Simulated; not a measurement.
Level of theory: DFT, PBE, scalar-relativistic, no spin polarisation; plane waves to 420 eV with PAW datasets, 8×8×8 k-mesh, Gaussian smearing of 0.05 eV. The datasets are the program's generated set soft_2.

A crystal of composition XSb3, relaxed at this level of theory, gives this pattern between 10° and 80°.

Cu Kα1 powder pattern (kinematic, no thermal factors).
```
2θ (°)  relative intensity
 18.52                   8
 26.30                   7
 32.36                 100
 37.54                  50
 42.17                   4
 46.42                   3
 54.14                  35
 57.72                   2
 61.16                   2
 64.50                  42
 67.74                  12
 70.91                   1
 74.02                   2
```

Which lattice and cell does the pattern come from?

Cubic, space group Pm-3m (No. 221), a = 4.788 Å, b = 4.788 Å, c = 4.788 Å, α = 90.00°, β = 90.00°, γ = 90.00°. The line positions fix the lattice at most, not the space group, and lines under 1 % of the strongest aren't listed; this is the group of the computed cell.

A compound XSb3 has these computed properties.

```json
{
 "Band gap": "zero (metallic)",
 "Density of states at the Fermi level": "0.44 states/(eV·atom)",
 "Bader charges": "X 1.58; Sb -0.53 e",
 "f electrons (orthogonalised atomic orbitals)": "X 0.82",
 "Formation energy from the elements (0 K, uncorrected)": "-0.47 eV/atom",
 "Bulk modulus (Birch–Murnaghan)": "71 GPa",
 "Pressure derivative B0′": "4.1"
}
```

Sites: X on 1a, Sb on 3c.

Which element is X?
A. Th
B. Ac
C. Ra
D. Pa

A. X is Th, so the compound is ThSb3.

The cell came from substitution into a structure type; whether the compound takes it is for experiment to say.

These numbers lack spin–orbit coupling. The cell is a metal with an odd number of electrons, and spin polarisation wasn't tried.

Timing: 8 of the runs behind this (PBE single point; inputs of 4 atoms) took 16 to 79 s of wall time each (median 22 s), on 2 threads (processor not recorded). The program was a development build.
